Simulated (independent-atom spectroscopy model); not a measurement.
Simulated: angle-resolved photoelectron peak ratio of a uniform film on a substrate, with effective attenuation lengths from TPP-2M inelastic mean free paths (nominal band gaps) corrected for elastic scattering by the single-scattering albedo, Dirac-Hartree-Slater cross sections, magic-angle geometry in the dipole approximation. Angles are from the surface normal. Film Rh (11.5 g/cm³) on GaN (6.15 g/cm³), photon energy 9251.7 eV, peaks Rh 2p3/2 (film) and Ga 2s (substrate).

Attenuation lengths: 5.48 nm for the film peak in the film, 6.80 nm for the substrate peak in the film and 9.61 nm in the substrate.

**Question.** The model is R = R∞·[1 − exp(−d/(L_f cos θ))]/exp(−d/(L_s cos θ)), with L_f and L_s the lengths of the film and substrate peaks in the film, and R∞ = 2.990 the ratio of the two bulk signals. How thick is the film?

| emission angle (°) | film/substrate ratio |
| --- | --- |
| 0 | 1.09 |
| 10 | 1.11 |
| 20 | 1.17 |
| 30 | 1.28 |
| 40 | 1.47 |
| 45 | 1.62 |
| 50 | 1.81 |
| 55 | 2.07 |

**Answer.** d = 1.8 nm. At normal emission 1 − exp(−d/L_f) = 0.280 and exp(−d/L_s) = 0.767, which gives R ≈ 1.09.
